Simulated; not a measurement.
Calculated with an electronic-structure code: KRb₂InF₆, vacancy hop by nudged elastic band

Input:

```yaml
crystal:
  lattice:
    - [0.0, 6.37521, 0.0]
    - [6.37521, 0.0, 0.0]
    - [6.37521, 6.37521, -9.03573]
  atoms:
    - { symbol: In, position: [-0.01069408, -0.01290022, 0.00930636] }
    - { symbol: K, position: [0.50623986, 0.50224465, -0.0007041] }
    - { symbol: Rb, position: [0.74849469, 0.24814258, 0.24740146] }
    - { symbol: Rb, position: [0.2445815, 0.7463018, 0.25236007] }
    - { symbol: F, position: [0.2626544, 0.81373523, -0.00294768] }
    - { symbol: F, position: [0.74127021, 0.19531352, 0.00281134] }
    - { symbol: F, position: [0.19614848, 0.26584839, -0.00187974] }
    - { symbol: F, position: [0.20829539, 0.21149057, 0.28965677] }
    - { symbol: F, position: [0.78986508, 0.78925615, 0.21140291] }
    - { symbol: In, position: [0.00140936, -0.00271052, 0.49865422] }
    - { symbol: K, position: [0.49869256, 0.50587702, 0.49880059] }
    - { symbol: Rb, position: [0.75268406, 0.25290916, 0.74860832] }
    - { symbol: Rb, position: [0.25766267, 0.75335423, 0.74574915] }
    - { symbol: F, position: [0.25985165, 0.80459679, 0.49952138] }
    - { symbol: F, position: [0.81155306, 0.74413098, 0.49706727] }
    - { symbol: F, position: [0.73161634, 0.19384233, 0.50250924] }
    - { symbol: F, position: [0.19749457, 0.25997944, 0.500093] }
    - { symbol: F, position: [0.21507678, 0.21257527, 0.78442884] }
    - { symbol: F, position: [0.77919909, 0.7836502, 0.71685818] }
kpoints:
  mp_grid: { grid: [3, 3, 2] }
magnetization:
  spin_polarized: false
scf:
  occupations: { method: fermi_dirac, width: 0.1 }
hamiltonian:
  pseudopotentials: { kind: paw }
  xc: pbe
basis:
  ecutwfc: 420
neb:
  images: 3
  relax_end_points: true
  climbing: true
  f_tol: 0.1
  max_iterations: 40
  order_check: false
  final_atoms:
    - { symbol: In, position: [-0.01069408, -0.01290022, 0.00930636] }
    - { symbol: K, position: [0.50623986, 0.50224465, -0.0007041] }
    - { symbol: Rb, position: [0.74849469, 0.24814258, 0.24740146] }
    - { symbol: Rb, position: [0.2445815, 0.7463018, 0.25236007] }
    - { symbol: F, position: [0.2626544, 0.81373523, -0.00294768] }
    - { symbol: F, position: [0.74127021, 0.19531352, 0.00281134] }
    - { symbol: F, position: [0.19614848, 0.26584839, -0.00187974] }
    - { symbol: F, position: [0.20829539, 0.21149057, 0.28965677] }
    - { symbol: F, position: [0.78986508, 0.78925615, 0.21140291] }
    - { symbol: In, position: [0.00140936, -0.00271052, 0.49865422] }
    - { symbol: K, position: [0.49869256, 0.50587702, 0.49880059] }
    - { symbol: Rb, position: [0.75268406, 0.25290916, 0.74860832] }
    - { symbol: Rb, position: [0.25766267, 0.75335423, 0.74574915] }
    - { symbol: F, position: [0.25985165, 0.80459679, 0.49952138] }
    - { symbol: F, position: [0.81155306, 0.74413098, 0.49706727] }
    - { symbol: F, position: [0.73161634, 0.19384233, 0.50250924] }
    - { symbol: F, position: [0.19749457, 0.25997944, 0.500093] }
    - { symbol: F, position: [-0.18635167, -0.2639831, 0.9992505] }
    - { symbol: F, position: [0.77919909, 0.7836502, 0.71685818] }
```

Launch command:

```bash
dft run input.yaml --threads 4 --pin off --max-ram 8192MiB --backend cpu --events-out ev --progress --plain --runs-dir out
```

Origin of the cell: a database entry, scaled a little.

The cell is 1×1×2 cells of KRb2InF6 with one F taken out; atom 18 (F) hops into the empty site, 2.82 Å away before the end points are relaxed. All atoms were shaken by about 0.02 Å first.

Output (shortened):

```
Warning: neb: disabling space-group detection — the band's intermediate images generally break the endpoint symmetry, so no spatial operation reduces the k-mesh or symmetrises the density, ex […]
Pseudopotentials: kind: paw
Pseudopotential: In, paw, valence charge 13, recommended cutoff 420 eV (normal), In.paw
Pseudopotential: K, paw, valence charge 9, recommended cutoff 420 eV (normal), K.paw
Pseudopotential: Rb, paw, valence charge 9, recommended cutoff 420 eV (normal), Rb.paw
Pseudopotential: F, paw, valence charge 7, recommended cutoff 420 eV (normal), F.paw
Functional definition: PBE
  exchange = pbe_x(kappa = kappa, mu = beta*pi^2/3)
  correlation = pbe_c(beta = beta)
parallel-image band execution: 2 concurrent image workers
NEB image 0
Crystal: 19 atoms, lattice volume = 367.242 Å³
[… 12 lines left out …]
Initial density: superposition of atomic densities (neutral atoms: chi_scale 0, normalization atom), corrected by the library's trained network
Functional: x = pbe(κ = 0.804, μ = 0.219515), c = pbe(β = 0.066725)
SCF iter   1: F=—  HF=-36249.821051 eV  Δρ=3.87e-3  dr2=2.29e-1  defer=9
SCF iter   2: F=—  HF=-36249.757503 eV  Δρ=5.53e-3  dr2=1.04e-1  defer=130
SCF iter   3: F=—  HF=-36249.745721 eV  Δρ=4.33e-3  dr2=6.17e-2  defer=130
[… 8 lines left out …]
SCF iter  12: F=—  HF=-36249.731367 eV  Δρ=1.22e-5  dr2=5.45e-7  defer=127
SCF iter  13: F=—  HF=-36249.731368 eV  Δρ=8.54e-6  dr2=1.94e-7  defer=127
SCF iter  14: F=-36249.731368 eV  HF=-36249.731368 eV  Δρ=4.48e-6  dr2=5.75e-8
NEB iter   1: max|band force component| = 1.155e1 eV/Å  barrier→ = 3.5227 eV  barrier← = 3.4744 eV  Δτ_max = 0.2000 Å  (70 SCF iters)
NEB iter   2: max|band force component| = 3.173e0 eV/Å  barrier→ = 1.1777 eV  barrier← = 1.1294 eV  Δτ_max = 0.1992 Å  (40 SCF iters)
NEB iter   3: max|band force component| = 1.616e0 eV/Å  barrier→ = 0.7488 eV  barrier← = 0.7005 eV  Δτ_max = 0.1937 Å  (43 SCF iters)
NEB iter   4: max|band force component| = 6.222e-1 eV/Å  barrier→ = 0.5079 eV  barrier← = 0.4596 eV  Δτ_max = 0.1206 Å  (44 SCF iters)
NEB iter   5: max|band force component| = 5.111e-1 eV/Å  barrier→ = 0.4356 eV  barrier← = 0.3873 eV  CI = image 2  Δτ_max = 0.1959 Å  (39 SCF iters)
NEB iter   6: max|band force component| = 4.344e-1 eV/Å  barrier→ = 0.4397 eV  barrier← = 0.3914 eV  CI = image 2  Δτ_max = 0.1269 Å  (39 SCF iters)
NEB iter   7: max|band force component| = 2.268e-1 eV/Å  barrier→ = 0.4077 eV  barrier← = 0.3594 eV  CI = image 2  Δτ_max = 0.1613 Å  (36 SCF iters)
NEB iter   8: max|band force component| = 1.582e-1 eV/Å  barrier→ = 0.3748 eV  barrier← = 0.3265 eV  CI = image 2  Δτ_max = 0.1393 Å  (36 SCF iters)
NEB iter   9: max|band force component| = 1.239e-1 eV/Å  barrier→ = 0.3631 eV  barrier← = 0.3148 eV  CI = image 2  Δτ_max = 0.1238 Å  (38 SCF iters)
NEB iter  10: max|band force component| = 1.162e-1 eV/Å  barrier→ = 0.3541 eV  barrier← = 0.3058 eV  CI = image 2  Δτ_max = 0.1959 Å  (38 SCF iters)
NEB iter  11: max|band force component| = 2.375e-1 eV/Å  barrier→ = 0.3520 eV  barrier← = 0.3037 eV  CI = image 2  Δτ_max = 0.0427 Å  (37 SCF iters)
NEB iter  12: max|band force component| = 5.369e-2 eV/Å  barrier→ = 0.3475 eV  barrier← = 0.2992 eV  CI = image 2  Δτ_max = 0.0000 Å  (33 SCF iters)
--- NEB band (5 images, 12 band iterations, 493 SCF iterations, 259 more in tests of the images' electronic states and relaxations of end points) ---
  forward barrier  = 0.347511 eV
  backward barrier = 0.299219 eV
  lagrangian_above_aufbau_ev (what the smearing adds, to first order; not taken off the barriers): saddle image -0.076379 eV, end points -0.077420 and -0.075905 eV
  climbing image's point = of an order that was not read
  energies are F+E_penalty+E_count in eV, relative to image 0
  image     s (Å)  Δ vs image 0  max|band force component| (eV/Å)
      0    0.0000      0.000000                                 —
      1    1.1694      0.101673                          1.431e-2
  *   2    2.3391      0.347511                          2.364e-2
      3    3.6145      0.115141                          5.369e-2
      4    4.8899      0.048292                                 —
```

The converged band:

| image | path over all atoms (Å) | ΔF (eV) | F x | y | z (Å) |
| --- | --- | --- | --- | --- | --- |
| 0 | 0.00 | 0.000 | 5.90 | 6.02 | -7.02 |
| 1 | 1.17 | 0.102 | 5.81 | 5.92 | -7.04 |
| 2 | 2.34 | 0.348 | 5.29 | 5.50 | -7.40 |
| 3 | 3.61 | 0.115 | 4.81 | 5.20 | -8.28 |
| 4 | 4.89 | 0.048 | 4.48 | 5.30 | -9.00 |

Highest image (2), forces in eV/Å:

```xyz
19
Lattice="0.000 6.375 0.000 6.375 0.000 0.000 6.375 6.375 -9.036" Properties=species:S:1:pos:R:3:forces:R:3 pbc="T T T" image=2
In    0.093    0.143    0.022   -0.025   -0.024    0.020
K     3.428    3.423    0.027    0.005    0.009    0.003
Rb    3.120    6.488   -2.342    0.003   -0.013   -0.001
Rb    6.558    3.296   -2.286    0.007   -0.006   -0.009
F     5.476    2.092   -0.082    0.001   -0.003    0.004
F     1.367    4.757   -0.131   -0.009   -0.013    0.012
F     1.991    1.247   -0.094    0.022    0.019   -0.004
F     3.241    3.142   -2.455   -0.014    0.008    0.000
F     5.908    6.124   -2.032   -0.006    0.014   -0.025
In    3.180    3.146   -4.530    0.005    0.016   -0.012
K     6.247    6.289   -4.633    0.004   -0.012   -0.002
Rb    6.506    9.550   -6.795    0.005    0.019   -0.002
Rb    9.311    6.460   -6.733   -0.010   -0.005   -0.010
F     8.399    4.913   -4.473    0.001   -0.005   -0.003
F     7.808    8.309   -4.461    0.006    0.004   -0.006
F     4.233    7.711   -4.665   -0.003    0.005    0.023
F     5.013    4.125   -4.557   -0.003   -0.007    0.002
F     5.288    5.503   -7.402    0.000    0.010   -0.002
F     9.330    9.538   -6.595    0.010   -0.016    0.014
```

Barrier of this path: 0.35 eV forwards, 0.30 eV backwards, after 12 band iterations.

Caveats: no moments, though an odd count or open d shells may carry them; the k mesh is coarse if the cell is a metal; a small cell with a neutral vacancy and no spin, whose shape can make like sites unlike; the cell is held at a rescaled volume, and strain moves barriers; the hop was drawn among near neighbours and need not be the easiest path; few images and a loose tolerance, and neither the top nor the ends were tested for their order; another atom moves far along the path.

The run took 12 min on 4 threads of Intel(R) Xeon(R) Platinum 8259CL CPU @ 2.50GHz (Skylake/Cascade Lake), on a shared host, peak memory 2 GiB, from the program's own first density.
